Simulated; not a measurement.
A starting guess for YSi:

```
CELL_PARAMETERS angstrom
      3.82419     0.00000     0.00000
     -1.91210     3.31185     0.00000
      0.00000     0.00000     3.73222
ATOMIC_POSITIONS crystal
  Y  0.00000 0.00000 0.00000
  Si 0.66667 0.33333 0.50000
```

Question: What pressure does the unnamed program at the PBE level (PAW) find here?

Answer: 5.2 GPa.

Question: Cell and atoms are relaxed under the start's symmetry. What changes?

Answer: The volume grows by 2.4 % and the energy changes by -67 meV/atom; space group P-6m2. Structure at the end of this first relaxation, on a coarse k-mesh:
```
CELL_PARAMETERS angstrom
      3.67668     0.00000     0.00000
     -1.83834     3.18410     0.00000
      0.00000     0.00000     4.13584
ATOMIC_POSITIONS crystal
  Y  0.00000 0.00000 0.00000
  Si 0.66667 0.33333 0.50000
```

A made-up cell: these elements were put on the sites of a structure type; neither database checked (COD, Materials Project) lists it. Whether it is the stable phase at ambient conditions was not checked. Symmetry was held in the PBE relaxation; its stability against distortions is not shown here. No spin polarisation was allowed.

Potentials: the later of the program's two PAW sets.
